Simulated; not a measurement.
## From formation energies to a reaction energy: Pb4O

All numbers below come from DFT PBE, scalar-relativistic, plane waves, PAW. Settings: cutoff 420 eV, Γ-centred meshes spaced at most about 0.3 Å⁻¹, and about 0.25 Å⁻¹ or finer for metals (2π included), Gaussian smearing. No spin polarisation.

Energies over the elements count from the elements' standard structures at the same level (O₂ as a molecule), with no fitted energy shifts.

Temperature and zero-point effects are left out. No dispersion correction is applied, so the spacing and binding between layers, chains or molecules are poorly described (PbO P4/nmm). These runs have no spin–orbit coupling, which can matter for Pb.

A trial structure of Pb4O (reached from: ordered vacancies on the anion sites of antifluorite; relaxed: space group P4/mmm (No. 123), a = 4.658 Å, c = 6.471 Å) has a formation energy of 0.067 eV/atom. At its composition the lowest mixture among the elements and 5 reference phases computed alike (others may be missing) consists of these:

```json
{"phase": "Pb (solid)", "source": "element", "ΔE_f (eV/atom)": "-0.007"}
{"phase": "PbO (P4/nmm)", "source": "COD", "ΔE_f (eV/atom)": "-1.096"}
```

The lowest database cell of Pb (-0.007) lies slightly below the reference, hence the non-zero entry.

**Question.** Write the balanced decomposition and find its energy per atom, per formula unit and per mole of formula units.

**Answer.** Balancing Pb and O gives Pb4O → 3 Pb + PbO. The left side holds 5 atoms, and the products take 3/5 (Pb) and 2/5 (PbO) of them. The mixture therefore lies at 3/5 × (-0.007) + 2/5 × (-1.096) = -0.443 eV/atom. The reaction energy is -0.443 − (0.067) = -0.510 eV/atom. Times 5 atoms that is -2.550 eV per Pb4O, and times 96.485 it is -246 kJ per mole of Pb4O. Decomposition is downhill, so the trial structure is unstable against this mixture.
